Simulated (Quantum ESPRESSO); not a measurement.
```
CELL_PARAMETERS angstrom
      1.61659     0.93334     4.53092
     -1.61659     0.93334     4.53092
      0.00000    -1.86668     4.53092
ATOMIC_POSITIONS crystal
  Sc 0.00000 0.00000 0.00000
  H  0.50000 0.50000 0.50000
  O  0.58970 0.58970 0.58970
  O  0.41030 0.41030 0.41030
```
Geometry: a computed entry of the Materials Project; it was not checked against measured cells. It is ScHO2 in R-3m; whether this form has been observed was not checked. Stability against distortions was not tested. The run has no spin polarisation.

With PBE (a modified build of Quantum ESPRESSO; gradients by PAW reconstruction on its ground state; JTH PAW datasets, 30 Ha):

| quantity | PBE |
|---|---|
| Vzz H (a.u.) | 0.036 |
| Vzz O (a.u.) | 0.401 |

Cores are frozen. Against all-electron runs on small test molecules, this scheme's |Vzz| missed by −11 % on Sc, −3 to +1 % on H, −2 to +6 % on O.

### Question
What does the LDA, on its own JTH datasets and the same geometry, give?

### Answer
```
quantity        LDA  LDA − PBE
------------  -----  ---------
Vzz H (a.u.)  0.049     +0.013
Vzz O (a.u.)  0.359     -0.042
```

As single numbers, gradients under 0.02 a.u. lie near what cutoff and mesh leave (some 0.003 a.u. in our sweeps).
